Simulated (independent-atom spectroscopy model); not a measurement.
# Ion backscattering of GaAs

Material: GaAs, density 5.32 g/cm³ (nominal value). Simulated ion backscattering from a thin film (Rutherford cross sections with L'Ecuyer screening, mean atomic weights, no energy loss or resonances); ideal resolution, and atoms about as light as the ion give no peak.

Conditions: 2 MeV ⁷Li ions, scattering angle 165°.

| energy (keV) | assignment | relative intensity | kinematic factor | cross section (b/sr) |
| --- | --- | --- | --- | --- |
| 1345 | Ga | 88.1 | 0.6723 | 2.82 |
| 1382 | As | 100.0 | 0.6912 | 3.20 |

Problem. How do the shares of the listed intensity compare with the atomic fractions?

Solution. As: 53.2 % of the intensity, 50.0 % of the atoms; Ga: 46.8 % of the intensity, 50.0 % of the atoms. The Rutherford cross section grows roughly as Z².
